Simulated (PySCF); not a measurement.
**C4H6S (SMILES C=C1CCS1): properties at several levels of theory**

| quantity | value | level | conditions |
|---|---|---|---|
| dipole moment | 1.83 D | PBE/def2-TZVP, PySCF | [1] |
| dipole moment | 1.94 D | r2SCAN/def2-TZVP, PySCF | [1] |
| highest occupied level | -5.04 eV | PBE/def2-TZVP, PySCF | [1] |
| highest occupied level | -5.23 eV | r2SCAN/def2-TZVP, PySCF | [1] |
| mean static polarisability | 67.2 bohr³ | PBE/def2-TZVP, PySCF | [1] |
| mean static polarisability | 66.3 bohr³ | r2SCAN/def2-TZVP, PySCF | [1] |
| orbital gap | 3.89 eV | PBE/def2-TZVP, PySCF | [1] |
| orbital gap | 4.31 eV | r2SCAN/def2-TZVP, PySCF | [1] |

[1] gas phase, geometry B3LYP-D3(BJ)/def2-SVP.

Levels differ between rows, so values are not all on one footing.
